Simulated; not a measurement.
GaP (wurtzite, P6_3mc) at seven volumes, r²SCAN (plane waves, PAW), shape and atoms relaxed at each. One row is withheld.

| V (Å³/atom) | P (GPa) | gap on the k-mesh (eV) |
|---|---|---|
| 18.430 | ? | ? |
| 19.037 | 6.19 | 1.70 |
| 19.645 | 2.85 | 1.74 |
| 20.253 | 0.00 | 1.74 |
| 20.860 | -2.42 | 1.65 |
| 21.468 | -4.47 | 1.57 |
| 22.075 | -6.22 | 1.49 |

Q: Fit the shown pressures and predict the withheld one.

A: P = (3/2)B₀(x^(7/2) − x^(5/2))[1 + (3/4)(B′ − 4)(x − 1)] with x = (V₀/V)^(2/3). Least squares on the six rows gives V₀ = 20.253 Å³/atom, B₀ = 87.2 GPa, B′ = 4.40. At V = 18.430, x = 1.0649 and P = 10.13 GPa. The run itself gave 10.12 GPa.

Q: Do the same for the gap.

A: A parabola in y = ln(V/V₀) gives E_g = 1.72 + (-1.1)y + (-20)y² eV; at y = -0.0943 that is 1.64 eV. The run gave 1.65 eV. The close match is partly luck: the gap first rises with volume and then falls almost linearly, as it does when two conduction-band minima cross, and a parabola only smooths over such a kink.

The first step of the workflow began from a Materials Project structure, measured or hypothetical; the Crystallography Open Database copy checked does not list it. It is not the phase usual at ambient conditions (space group No. 216). The r²SCAN relaxation kept the symmetry of its start; whether a distortion lowers the energy is not shown. Spin–orbit coupling is left out wherever it is not named.

Potentials: the later of the program's two PAW sets.
